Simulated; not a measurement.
# Computed properties of CsICl2

CsICl2:
```yaml
crystal:
  lattice:
    - [3.17515, 1.83317, 4.15392]
    - [-3.17515, 1.83317, 4.15392]
    - [0.00000, -3.66635, 4.15392]
  atoms:
    - { symbol: Cs, position: [0.00000, 0.00000, 0.00000] }
    - { symbol: I, position: [0.50000, 0.50000, 0.50000] }
    - { symbol: Cl, position: [0.70544, 0.70544, 0.70544] }
    - { symbol: Cl, position: [0.29456, 0.29456, 0.29456] }
```

Space group R-3m (No. 166); conventional cell a = b = 6.350 Å, c = 12.462 Å, α = β = 90.00°, γ = 120.00°.

Method: r²SCAN in a plane-wave PAW code. The cell and atoms are relaxed at this level. Other levels are named where they apply.

### Cell and energy

Volume per atom: 36.27 Å³
Density: 3.79 g/cm³
Formation energy from the elements (no fitted shifts): -1.26 eV/atom

### Electronic structure

Band gap: 2.54 eV (indirect)
Valence-band maximum: at F
Conduction-band minimum: on the Γ–T line, 43 % of the way from Γ (2 equivalent valleys)
Smallest direct gap on the standard path: 2.81 eV
Electron effective mass: 0.48, 2.8, 2.8 mₑ (principal values)
Electron effective mass with spin–orbit coupling: 0.48, 2.8, 2.8 mₑ (principal values)
Hole effective mass: 0.84, 1.6, 5.1 mₑ (principal values)
Hole effective mass with spin–orbit coupling: 0.89, 4.8, 4.8 mₑ (principal values)
HSE06 gap on the r²SCAN cell: 3.34 eV
Gap with spin–orbit coupling: 2.44 eV

### Mechanics

* **Bulk modulus (Birch–Murnaghan fit)**: 12.2 GPa
* **Pressure derivative B′**: 6.1

### Charges

* **Bader charges**: Cs +0.88, I +0.29, Cl -0.59 e

The workflow started from a Materials Project entry (that database holds measured and hypothetical structures alike); the Crystallography Open Database files this formula in space group No. 166, but the cells were not matched. Whether it is the stable phase at ambient conditions was not checked. Symmetry was held in the r²SCAN relaxation; its stability against distortions is not shown here. The references are the lowest solids computed at this level, not always the standard phases (solids in place of the gases). Spin–orbit coupling is left out wherever it is not named.

Potentials: the later of the program's two PAW sets.
